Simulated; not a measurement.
LaB$_{6}$ in space group Pm-3m (No. 221; La on 1a, B on 6f) at seven volumes, the unnamed program at the PBE level (PAW), atoms relaxed in a fixed cubic cell at each. One row is withheld.

```json
[
 {"V (Å³/atom)": "9.325", "P (GPa)": "19.49"},
 {"V (Å³/atom)": "9.633", "P (GPa)": "12.05"},
 {"V (Å³/atom)": "9.940", "P (GPa)": "5.59"},
 {"V (Å³/atom)": "10.247", "P (GPa)": "0.00"},
 {"V (Å³/atom)": "10.555", "P (GPa)": "-4.86"},
 {"V (Å³/atom)": "10.862", "P (GPa)": "?"},
 {"V (Å³/atom)": "11.170", "P (GPa)": "-12.74"}
]
```

Problem. Fit the shown pressures and predict the withheld one.

Solution. P = (3/2)B₀(x^(7/2) − x^(5/2))[1 + (3/4)(B′ − 4)(x − 1)] with x = (V₀/V)^(2/3). Least squares on the six rows gives V₀ = 10.247 Å³/atom, B₀ = 174 GPa, B′ = 3.72. At V = 10.862, x = 0.9619 and P = -9.10 GPa. The run itself gave -9.08 GPa.

Symmetry was held in the PBE relaxation. Spin–orbit coupling is left out wherever it is not named.

Potentials: the later of the program's two PAW sets.
